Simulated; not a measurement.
BaClF (space group P4/nmm)

```
CELL_PARAMETERS angstrom
      4.28357     0.00000     0.00000
      0.00000     4.28357     0.00000
      0.00000     0.00000     7.03814
ATOMIC_POSITIONS crystal
  Ba 0.00000 0.50000 0.79422
  Ba 0.50000 0.00000 0.20578
  Cl 0.50000 0.00000 0.64904
  Cl 0.00000 0.50000 0.35096
  F  0.00000 0.00000 0.00000
  F  0.50000 0.50000 0.00000
```

A phonon eigenvector at Γ is frozen into this cell: atom i moves by Q times the vector below, so Q is the largest atomic displacement, in Å. The cell is held. It is one choice among 2 degenerate patterns.

```csv
atom,x,y,z
Ba1,0.000,0.127,0.000
Ba2,0.000,0.127,0.000
Cl3,0.000,0.046,0.000
Cl4,0.000,0.046,0.000
F5,0.000,-1.000,0.000
F6,0.000,-1.000,0.000
```

These are LDA (plane waves to 420 eV, PAW, scalar-relativistic) values and carry that method's errors. k mesh 8×8×5 (Γ-centred), Fermi-Dirac smearing 0.05 eV. The energy includes the smearing's −TS. BaClF was relaxed with its symmetry unable to fall. ΔE is measured from the undisplaced structure.

| Q (Å) | ΔE (meV/cell) |
|---|---|
| -0.1000 | 38.9 |
| -0.0833 | withheld |
| -0.0667 | 17.2 |
| -0.0500 | 9.7 |
| -0.0333 | 4.3 |
| -0.0167 | 1.1 |
| 0.0000 | 0.0 |
| 0.0167 | 1.1 |
| 0.0333 | 4.3 |
| 0.0500 | 9.7 |
| 0.0667 | 17.2 |
| 0.0833 | withheld |
| 0.1000 | 38.9 |

Fit an even polynomial form (powers 2, 4) to the given rows and predict ΔE at Q = 0.0833.

Least squares on the 11 given rows: ΔE = (3860)·Q² + (2920)·Q⁴, in meV/cell with Q in Å; root-mean-square residual 0.02 meV/cell. At 0.0833 the fit gives 26.9 meV/cell; the calculation gives 27.0 meV/cell, so the interpolation is off by -0.1 (-0.4 %). The quadratic term alone would give 26.8 meV/cell.

(A displaced cell: forces are minus the slopes of the energy, force constants its curvatures, and phonons follow from these.)
